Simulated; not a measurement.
BeF2:
```cif
data_Be3F6
_chemical_formula_sum 'Be3 F6'
_space_group_name_H-M_alt 'P3121'
_space_group_IT_number 152
_space_group_name_Hall 'P 31 2"'
_cell_length_a 4.75655
_cell_length_b 4.75655
_cell_length_c 5.20601
_cell_angle_alpha 90.000
_cell_angle_beta 90.000
_cell_angle_gamma 120.000
loop_
_atom_site_label
_atom_site_type_symbol
_atom_site_symmetry_multiplicity
_atom_site_Wyckoff_symbol
_atom_site_fract_x
_atom_site_fract_y
_atom_site_fract_z
_atom_site_occupancy
Be1 Be 3 a 0.53018 0.53018 0.00000 1
F1 F 6 c 0.41512 0.26791 0.21428 1
```

Relaxed with PBEsol.

**Question.** Which orbitals make up the states near the band edges in PBEsol (plane waves, PAW)?

**Answer.** Top 1 eV of the valence band: F 2p 99 %. Bottom 1 eV of the conduction band: Be 2s 72 %, F 2s 17 %, outside the projected shells 9 %. Projections are on Löwdin-orthogonalised atomic valence shells; empty p or d shells of many metals are not among them.

**Question.** Tabulate the density of states.

**Answer.** States/eV per cell of 9 atoms, in 0.25 eV bins, energy from the valence-band maximum.

```csv
E (eV),total,F 2p,Be 2s,F 2s
-5.10,0.00,0.00,0.00,0.00
-4.85,1.39,1.24,0.14,0.01
-4.60,6.49,5.87,0.49,0.05
-4.35,2.82,2.60,0.14,0.03
-4.10,5.32,4.96,0.20,0.05
-3.85,6.15,5.86,0.09,0.03
-3.60,9.15,8.82,0.02,0.01
-3.35,7.86,7.56,0.04,0.02
-3.10,5.90,5.67,0.02,0.01
-2.85,2.90,2.79,0.01,0.00
-2.60,0.02,0.02,0.00,0.00
-2.35,0.00,0.00,0.00,0.00
-2.10,7.71,7.47,0.05,0.06
-1.85,7.64,7.39,0.09,0.07
-1.60,8.36,8.20,0.04,0.04
-1.35,9.12,8.98,0.02,0.03
-1.10,10.12,9.98,0.03,0.03
-0.85,10.82,10.69,0.02,0.03
-0.60,18.15,18.03,0.02,0.02
-0.35,10.87,10.81,0.01,0.01
-0.10,13.21,13.16,0.00,0.01
0.15,0.00,0.00,0.00,0.00
0.40,0.00,0.00,0.00,0.00
0.65,0.00,0.00,0.00,0.00
0.90,0.00,0.00,0.00,0.00
1.15,0.00,0.00,0.00,0.00
1.40,0.00,0.00,0.00,0.00
1.65,0.00,0.00,0.00,0.00
1.90,0.00,0.00,0.00,0.00
2.15,0.00,0.00,0.00,0.00
2.40,0.00,0.00,0.00,0.00
2.65,0.00,0.00,0.00,0.00
2.90,0.00,0.00,0.00,0.00
3.15,0.00,0.00,0.00,0.00
3.40,0.00,0.00,0.00,0.00
3.65,0.00,0.00,0.00,0.00
3.90,0.00,0.00,0.00,0.00
4.15,0.00,0.00,0.00,0.00
4.40,0.00,0.00,0.00,0.00
4.65,0.00,0.00,0.00,0.00
4.90,0.00,0.00,0.00,0.00
5.15,0.00,0.00,0.00,0.00
5.40,0.00,0.00,0.00,0.00
5.65,0.00,0.00,0.00,0.00
5.90,0.00,0.00,0.00,0.00
6.15,0.00,0.00,0.00,0.00
6.40,0.00,0.00,0.00,0.00
6.65,0.00,0.00,0.00,0.00
6.90,0.00,0.00,0.00,0.00
7.15,0.00,0.00,0.00,0.00
7.40,0.00,0.00,0.00,0.00
7.65,0.00,0.00,0.00,0.00
7.90,0.00,0.00,0.00,0.00
8.15,0.00,0.00,0.00,0.00
8.40,0.03,0.00,0.02,0.01
8.65,0.18,0.00,0.13,0.03
8.90,0.29,0.01,0.21,0.05
9.15,0.39,0.01,0.27,0.06
9.40,0.48,0.02,0.33,0.07
9.65,0.57,0.02,0.39,0.08
9.90,0.67,0.03,0.45,0.09
10.15,0.77,0.03,0.50,0.09
10.40,0.88,0.04,0.56,0.10
10.65,1.08,0.05,0.66,0.11
10.90,1.11,0.05,0.64,0.10
11.15,1.15,0.05,0.62,0.09
11.40,1.38,0.05,0.66,0.09
11.65,1.63,0.05,0.67,0.08
11.90,2.26,0.06,0.74,0.09
```

Space group P3_121. The first step of the workflow began from a Materials Project structure, measured or hypothetical; the Crystallography Open Database files this formula in space group No. 152, but the cells were not matched. Whether it is the stable phase at ambient conditions was not checked. Symmetry was held in the PBEsol relaxation; whether a distortion lowers the energy is not shown.

Potentials: the earlier of the program's two PAW sets. The files were generated under PBE; for other functionals the program regenerates the frozen cores, and for LDA and PBEsol the local potential too.
